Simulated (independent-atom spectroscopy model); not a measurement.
Calculated for a thin film: kinematic factor at the mean atomic weight, Rutherford cross section in the laboratory frame with L'Ecuyer screening, area = atoms × cross section. Energy loss, isotope splitting and nuclear resonances are left out, resolution is ideal, and atoms about as light as the ion give no peak. Conditions: 2 MeV ⁴He ions, scattering angle 170°.

Task: Which composition gives this spectrum?

```tsv
energy (keV)	relative intensity
147	4.2
725	36.4
856	9.6
1525	100.0
```

In this model the signal per atom, relative to the largest, is 0.00523 for the peak at 147, 0.0728 for the peak at 725, 0.0957 for the peak at 856, 1.00 for the peak at 1525.

A. Li₈NiO₅F
B. LiNi₆O₆F
C. LiNi₅O₅F
D. Li₄Ni₃O₃F₄

Result: A. Assignments: 147 Li, 725 O, 856 F, 1525 Ni. Intensity over signal per atom gives Li 4.2/0.00523 ≈ 800, O 36.4/0.0728 ≈ 500, F 9.6/0.0957 ≈ 100, Ni 100.0/1.00 ≈ 100, in the ratio 8 : 5 : 1 : 1.
